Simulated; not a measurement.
TaSi₂:
Space group P6₂22 (No. 180); a = b = 4.7619 Å, c = 6.5531 Å, α = β = 90.00°, γ = 120.00°

| atom | site | symmetry | x | y | z |
|---|---|---|---|---|---|
| Si | 6j | ..2 | 0.3182 | 0.1591 | 0.1667 |
| Ta | 3d | 222 | 0.5000 | 0.0000 | 0.5000 |

Relaxed with PBEsol.

Task: Decompose the optical modes at the zone centre into irreducible representations, and say which are infrared and Raman allowed.

Result: Point group 622: Γ_opt = A1 + 2A2 + 3B1 + 2B2 + 4E1 + 4E2. Infrared: A2, E1. Raman: A1, E1, E2.

Task: Assign frequencies (DFPT, PBEsol (plane waves, PAW)).

Result: B2 107, E1 149, E2 154, B1 167, E1 229, A2 234, B2 251, E1 265, B1 301, E2 301, E2 347, E1 364, A1 366, A2 376, B1 377, E2 411 cm⁻¹.

Subscripts of B labels follow the axes of the standard setting.

Space group P6_222. The cell was relaxed with PBEsol under the symmetry of its start. The run is not spin-polarised. As this level gives no gap, phonon frequencies hold no LO–TO term and depend on the k-mesh and smearing (Fermi–Dirac, 0.1 eV here). Spin–orbit coupling is left out wherever it is not named.

Potentials: the later of the program's two PAW sets.
